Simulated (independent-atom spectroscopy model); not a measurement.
## Electron backscattering and penetration of Ba₂S₃

Material: Ba₂S₃, density 4.107 g/cm³ (from a DFT-relaxed cell). Simulated by single-scattering Monte Carlo in a thick homogeneous target (6000 tracks per energy, so values carry statistical noise): Dirac partial-wave elastic cross sections of free atoms and continuous slowing down by the Joy-Luo formula, without straggling or secondary electrons. Tracks are followed down to 3 % of the beam energy or 100 eV, whichever is larger.

Input settings:

```yaml
task: "sem"
elements: ["Ba", "S"]
counts: [2, 3]
density: 4.107   # g/cm^3
beam_energy: [5, 20, 25]   # keV
tilt: 0   # deg
```

Beam tilt 0° from the normal.

| beam (keV) | backscatter coefficient | mean exit energy / beam energy | depth holding 99 % of tracks (nm) | median deposition depth (nm) | radius holding 90 % of exits (nm) |
| --- | --- | --- | --- | --- | --- |
| 5 | 0.35 | 0.73 | 260 | 79 | 130 |
| 20 | 0.36 | 0.73 | 2300 | 710 | 1200 |
| 25 | 0.36 | 0.72 | 3300 | 1000 | 1800 |

Run: 1.5 s of CPU time on 1 thread of Intel(R) Xeon(R) Processor @ 2.60GHz (shared host), peak memory 0.87 GiB.
